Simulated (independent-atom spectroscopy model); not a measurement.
**Dy₂ZnS₄: electron backscattering and penetration**

Material: Dy₂ZnS₄, density 5.152 g/cm³ (from a DFT-relaxed cell). Monte Carlo simulation with 6000 electron tracks, free-atom Dirac elastic cross sections and the Joy-Luo stopping power; no straggling, secondaries or channelling.

Beam tilt 60° from the normal.

```tsv
beam (keV)	backscatter coefficient	mean exit energy / beam energy	depth holding 99 % of tracks (nm)	median deposition depth (nm)	radius holding 90 % of exits (nm)
5	0.53	0.76	190	46	110
20	0.56	0.80	1700	430	960
50	0.56	0.82	7700	2000	4300
```

Run: 1.9 s of CPU time on 1 thread of Intel(R) Xeon(R) Processor @ 2.60GHz (shared host), peak memory 0.87 GiB.
